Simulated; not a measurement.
## PaTe2 (fluorite structure)

The computed numbers are results of PBE+U (U_eff = 3 eV on Pa 5f), scalar-relativistic (collinear spin) in a plane-wave PAW code at 420 eV, 4×4×4 k-mesh, Gaussian smearing of 0.05 eV. The datasets are the program's generated set soft_2.

```
CELL_PARAMETERS angstrom
0.00000 3.75221 3.75221
3.75221 0.00000 3.75221
3.75221 3.75221 0.00000
ATOMIC_POSITIONS crystal
Pa 0.00000 0.00000 0.00000
Te 0.25000 0.25000 0.25000
Te 0.75000 0.75000 0.75000
```

The cell came from substitution into a structure type; whether the compound takes it is for experiment to say.

Starting moments: Pa 1.1 μB on each such atom, all parallel.

Two runs on this cell, alike but for how the open shells were started and searched, both converged. The ends of their outputs, energies left out:

Run A:

```
Magnetization: 1.0000 μB (23.0000 up, 22.0000 down)
Absolute magnetization: 1.2417 μB (∫|ρ↑−ρ↓|, with the PAW one-centre terms)
Per-site moments (μB) at R_I (Å): [(1.01996, 1.34042), (-0.04933, 1.34042), (-0.04933, 1.34042)]
Entropy (-TS):   -0.000561 eV (-0.187 meV/atom)
Fermi energy:    10.468238 eV
--- Stress (GPa, compression-positive) ---
        0.063589       0.110138       0.110138
        0.110209      -0.099718       0.042566
        0.110209       0.042566      -0.099718
  P = ⅓ Tr σ = -0.0453 GPa (-0.453 kbar)
--- Löwdin populations: 3 sites ---
  site symbol       q [e]    m [muB]
     0     Pa     12.8901     1.1443
     1     Te     16.0084    -0.0749
     2     Te     16.0084    -0.0749
--- Occupation matrices: 1 shell (run DFT+U table (all-electron-ortho-atomic); ε = 1.12e-2) ---
  Pa0 f_5F up     Tr n = 1.3509  λ = 0.019 0.021 0.021 0.036 0.039 0.226 0.988  [3× z(x2-y2) 0.32 (T2u 0.98) T2u(0.98) | 2× z3 0.38 (T1u 0.99) T1u(0.99) | xyz 1.00 (A2u 1.00) A2u(1.00) | x(x2-3y2) 0.33 (T1u 0.95) T1u(0.95)]
  Pa0 f_5F dn     Tr n = 0.3006  λ = 0.018 0.018 0.018 0.024 0.030 0.030 0.163  [6× z(x2-y2) 0.17 (T2u 0.50) T2u(0.50) | xyz 1.00 (A2u 1.00) A2u(1.00)]
```

Run B:

```
Magnetization: 1.0000 μB (23.0000 up, 22.0000 down)
Absolute magnetization: 1.4083 μB (∫|ρ↑−ρ↓|, with the PAW one-centre terms)
Per-site moments (μB) at R_I (Å): [(1.06962, 1.34042), (-0.08807, 1.34042), (-0.08807, 1.34042)]
Entropy (-TS):   -0.009793 eV (-3.264 meV/atom)
Fermi energy:    10.520479 eV
--- Stress (GPa, compression-positive) ---
       -1.054463       0.000000       0.000000
        0.000000      -1.054463       0.000000
        0.000000       0.000000      -1.054463
  P = ⅓ Tr σ = -1.0545 GPa (-10.545 kbar)
--- Löwdin populations: 3 sites ---
  site symbol       q [e]    m [muB]
     0     Pa     12.9599     1.2815
     1     Te     15.9748    -0.1432
     2     Te     15.9748    -0.1432
--- Occupation matrices: 1 shell (run DFT+U table (all-electron-ortho-atomic); ε = 2.13e-3) ---
  Pa0 f_5F up     Tr n = 1.4222  λ = 0.019 0.019 0.019 0.252 0.371 0.371 0.371  [3× z(x2-y2) 0.33 (T2u 1.00) T2u(1.00) | xyz 1.00 (A2u 1.00) A2u(1.00) | 3× z3 0.33 (T1u 1.00) T1u(1.00)]
  Pa0 f_5F dn     Tr n = 0.2873  λ = 0.018 0.018 0.018 0.026 0.026 0.026 0.155  [3× z(x2-y2) 0.33 (T2u 1.00) T2u(1.00) | 3× z3 0.33 (T1u 1.00) T1u(1.00) | xyz 1.00 (A2u 1.00) A2u(1.00)]
```

Q: Which run ended in a state above the other, and by how much?

A: Run B, by 281 meV/atom. The Hubbard penalty (U/2) Σ λ(1 − λ), summed over the shells' natural occupations, is 1.81 eV in it and 0.88 eV in the other, beside a total difference of 0.84 eV a cell: fractional occupations explain most of it. In the program's symmetry labels (of the site's group or the nearest higher one, in the neighbours' frame), the partly filled channel of Pa holds 0.3 in A2u, 1.1 in T1u in the higher state and 1.0 in T1u in the lower.

Q: How was each started, and what does that suggest?

A: The higher one: from atoms, symmetry kept, no search for lower states. The lower one: carried from the relaxation. That state was reached by 3 of 5 converged starts: carried from the relaxation; from atoms, default search; from atoms, wider search. Convergence alone doesn't show that the lowest state was found, so several starts are run and the lowest energy is kept. Here keeping the full symmetry without a search trapped the shell.

λ are the eigenvalues of the shell's occupation matrix; the brackets give the leading real orbital and the representation of each set, with weights.

For elements this heavy, spin–orbit coupling would shift levels and gaps; it isn't included here. The order of the orbitals lowers the symmetry, along an axis that is one of several equivalent ones. Site moments are of spin, integrated over atomic spheres. A U this large suits insulating oxides and halides; in metallic or weakly ionic compounds it tends to overlocalise the f shell and to swell the cell, often by several per cent. Moments, order and f weight that it makes in a metal aren't predictions. The k-mesh is coarse, so small energy differences aren't converged.

Timing: 6 of the runs behind this (inputs of 3 atoms) took 5.3 s to 2.1 min of wall time each (median 55 s), on 2 threads of Arm Neoverse V2. Launch command: `dft run input.yaml --threads 2 --pin off --max-ram 3072MiB --backend cpu --events-out ev --progress --plain --runs-dir out`. The hosts were shared, so the times are rough. The program was a development build.
